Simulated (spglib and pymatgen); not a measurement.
# ZnSnO3 structure problem

```cif
data_O18Sn6Zn6
_chemical_formula_sum 'Zn6 Sn6 O18'
_space_group_name_H-M_alt 'R3c :H'
_space_group_IT_number 161
_space_group_name_Hall 'R 3 -2"c'
_cell_length_a 5.35089
_cell_length_b 5.35089
_cell_length_c 14.22445
_cell_angle_alpha 90.000
_cell_angle_beta 90.000
_cell_angle_gamma 120.000
loop_
_atom_site_label
_atom_site_type_symbol
_atom_site_symmetry_multiplicity
_atom_site_Wyckoff_symbol
_atom_site_fract_x
_atom_site_fract_y
_atom_site_fract_z
_atom_site_occupancy
Zn1 Zn 6 a 0.00000 0.00000 0.28407 1
Sn1 Sn 6 a 0.00000 0.00000 0.00184 1
O1 O 18 b 0.36954 0.02475 0.23756 1
```

Task: With the formal charges Zn +2, Sn +4, O -2, give the electrostatic site potentials and the Ewald energy per formula unit.

Result: Ewald energy -178.55 eV per ZnSnO3 (-17228 kJ/mol). Potentials: Zn (6a) -24.69 V, Sn (6a) -41.31 V, O (18b) 23.75 V (zero of potential: the cell average). This is the point-charge term alone, without repulsion, polarisation or covalency.

Structure: Materials Project mp-13334, relaxed with DFT. (spglib and pymatgen; tolerance 0.01 Å.)
